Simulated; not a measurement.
CdO (rock salt), conventional cell a = 4.7082 Å, b = 4.7082 Å, c = 4.7082 Å, α = 90.00°, β = 90.00°, γ = 90.00°. The calculation uses the primitive cell of 2 atoms, to which meshes and values per cell refer.

The volume is varied about the relaxed value V₀ at fixed cell shape. Symmetry pins the atoms to their sites.

These are r2SCAN (plane waves to 500 eV, PAW, scalar-relativistic) values and carry that method's errors. k mesh 12×12×12 (Γ-centred), Fermi-Dirac smearing 0.05 eV. The energy includes the smearing's −TS. CdO was relaxed with its symmetry unable to fall. The PAW data are the program's earlier set. The zero of ΔE is the relaxed starting cell.

### Question
Give the computed ΔE (kJ/mol of atoms) at V/V₀ = 0.840, 0.904, 0.968, 1.096, 1.160.

### Answer
```csv
V/V₀,ΔE (kJ/mol of atoms)
0.840,20.76
0.904,6.51
0.968,0.64
1.096,4.51
1.160,11.23
```

(A scan under strain: stresses follow from slopes of the energy per volume, elastic moduli from its curvatures.)
